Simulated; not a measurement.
WO2 (rutile)

```cif
data_O4W2
_chemical_formula_sum 'W2 O4'
_space_group_name_H-M_alt 'P 1'
_space_group_IT_number 1
_cell_length_a 4.95494
_cell_length_b 4.95494
_cell_length_c 2.67096
_cell_angle_alpha 90.000
_cell_angle_beta 90.000
_cell_angle_gamma 90.000
loop_
_space_group_symop_operation_xyz
  'x, y, z'
loop_
_atom_site_label
_atom_site_type_symbol
_atom_site_fract_x
_atom_site_fract_y
_atom_site_fract_z
_atom_site_occupancy
W1 W 0.00000 0.00000 0.00000 1
W2 W 0.50000 0.50000 0.50000 1
O1 O 0.78024 0.78024 0.50000 1
O2 O 0.21976 0.21976 0.50000 1
O3 O 0.71976 0.28024 0.00000 1
O4 O 0.28024 0.71976 0.00000 1
```

E(V) scan at fixed shape, V₀ the volume above. The atoms relax within the cell's symmetry.

Calculation: PBEsol (plane waves to 420 eV, PAW, scalar-relativistic). k mesh 10×10×17 (Γ-centred), Fermi-Dirac smearing 0.05 eV. The energy includes the smearing's −TS. With the shape held, the modulus is that of even scaling; a crystal free to change shape is softer. Spin-orbit coupling is left out, though W is heavy. The relaxation of WO2 began in P2_1/c and ended in this group. This is one of several known forms of WO2; the measured ambient cells at hand have space group No. 14. WO2 is run without spin polarisation and with no Hubbard U. WO2 was relaxed with its symmetry unable to fall. ΔE is measured from the relaxed starting cell. The last digit holds for this mesh only.

```tsv
V (Å³/atom)	ΔE (meV/atom)
9.836	129.9
10.110	69.5
10.383	29.4
10.656	7.0
10.929	0.0
11.203	6.4
11.476	24.4
11.749	52.6
12.022	89.5
```

Problem. What is the fitted pressure derivative B₀′?

Solution. 4.6.

Problem. What bulk modulus at fixed cell shape B₀ follows from a third-order Birch-Murnaghan fit?

Solution. 313 GPa. Check by three points about V = 10.929 Å³/atom, step 0.546: d²E/dV² ≈ (29 − 2·0 + 24) meV / 0.546² = 0.177 eV/Å⁶, and V·d²E/dV² × 160.2 = 311 GPa.

(A scan under strain: stresses follow from slopes of the energy per volume, elastic moduli from its curvatures.)
